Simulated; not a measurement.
InAs:
```
CELL_PARAMETERS angstrom
      4.31044     0.00000     0.00000
     -2.15522     3.73295     0.00000
      0.00000     0.00000     7.08282
ATOMIC_POSITIONS crystal
  In 0.66667 0.33333 0.50055
  In 0.33333 0.66667 0.00055
  As 0.66667 0.33333 0.87495
  As 0.33333 0.66667 0.37495
```

Relaxed with r²SCAN.

Question: Give charges and volumes of the independent atoms from Bader basins, the unnamed program at the r²SCAN level (PAW).

Answer: 

```json
[
 {"atom": "In1", "Bader charge (e)": "+0.85", "Bader volume (Å³)": "23.6"},
 {"atom": "As3", "Bader charge (e)": "-0.85", "Bader volume (Å³)": "33.4"}
]
```

Space group P6_3mc (wurtzite). The first step of the workflow began from a Materials Project structure, measured or hypothetical; the Crystallography Open Database copy checked does not list it. It is not the phase usual at ambient conditions (space group No. 216). The r²SCAN relaxation kept the symmetry of its start; its stability against distortions is not shown here.

Potentials: the later of the program's two PAW sets.
